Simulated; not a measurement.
PbI₂ (space group R-3m)

```
CELL_PARAMETERS angstrom
      2.28061     1.31671     7.09477
     -2.28061     1.31671     7.09477
      0.00000    -2.63342     7.09477
ATOMIC_POSITIONS crystal
  Pb 0.00000 0.00000 0.00000
  I  0.75501 0.75501 0.75501
  I  0.24499 0.24499 0.24499
```

Equation-of-state scan: isotropic scaling of the cell above, V₀ being its volume. The atoms relax within the cell's symmetry.

All values below come from r2SCAN+rVV10 (plane waves to 500 eV, PAW, scalar-relativistic). k mesh 9×9×9 (Γ-centred), Fermi-Dirac smearing 0.05 eV. The energy includes the smearing's −TS. Compression counts positive. With the shape held, the modulus is that of even scaling; a crystal free to change shape is softer. PbI2 was relaxed with its symmetry unable to fall. Spin-orbit coupling is left out, though I and Pb are heavy. ΔE is measured from the relaxed starting cell.

| V (Å³/cell) | ΔE (meV/atom) | P (GPa) |
|---|---|---|
| 115.05 | 25.2 | 2.18 |
| 117.60 | 15.2 | 1.60 |
| 120.16 | 8.0 | 1.10 |
| 122.72 | 3.3 | 0.67 |
| 125.27 | 0.8 | 0.30 |
| 127.83 | 0.0 | -0.01 |
| 130.39 | 0.7 | -0.27 |
| 132.94 | 2.8 | -0.49 |
| 135.50 | 5.9 | -0.69 |
| 138.06 | 9.9 | -0.85 |
| 140.61 | 14.8 | -0.98 |

Derived quantities:

| Item | Value |
|---|---|
| Pressure at the smallest volume | 2.18 GPa |
| Energy cost of the largest compression | 25.2 meV/atom |
| Energy cost of the largest expansion | 14.8 meV/atom |
| Bulk modulus at fixed cell shape B₀ (third-order Birch-Murnaghan fit) | 14.4 GPa |
| Pressure derivative B₀′ (fit) | 7.2 |
| Equilibrium volume of the fit | 42.60 Å³/atom |
| Pressure for 5 % compression (fit) | 0.9 GPa |

(Under strain, the slope of the energy per volume gives the stress and its curvature an elastic modulus.)
